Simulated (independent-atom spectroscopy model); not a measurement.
**X-ray reflectivity of La₂O₃ / CuO / W / Si**

Model calculation of the specular X-ray reflectivity by Parratt recursion with Névot-Croce roughness and Henke factors; no beam divergence or background; θ is the grazing angle of incidence, not 2θ. Photon energy 8047.8 eV; layers from the top.

```csv
layer,density (g/cm³),thickness (nm),roughness of its top (nm)
La₂O₃,5.84,10.6,0.46
CuO,6.02,6.95,0.47
W,17.75,4.08,0.16
Si,2.33,substrate,0.95
```

(θ (°), log₁₀ R): (0.100, -0.04), (0.150, -0.07), (0.200, -0.10), (0.250, -0.15), (0.300, -0.25), (0.350, -0.63), (0.400, -0.79), (0.450, -0.47), (0.500, -0.88), (0.550, -1.11), (0.600, -0.92), (0.650, -1.11), (0.700, -1.57), (0.750, -1.56), (0.800, -1.49), (0.850, -1.75), (0.900, -2.38), (0.950, -2.63), (1.000, -2.44), (1.050, -2.60), (1.100, -3.11), (1.150, -4.34), (1.200, -3.94), (1.250, -3.25), (1.300, -3.04), (1.350, -3.15), (1.400, -3.59), (1.450, -3.66), (1.500, -3.27), (1.550, -3.18), (1.600, -3.41), (1.650, -3.89), (1.700, -3.85), (1.750, -3.57), (1.800, -3.57), (1.850, -3.83), (1.900, -4.22), (1.950, -4.08), (2.000, -3.86), (2.050, -3.87)

The reflectivity stays below one half from 0.35° on. Away from its ends the grid shows 8 minima deeper than 0.02 in log₁₀ R, and log₁₀ R is -3.9 at 2.05°.
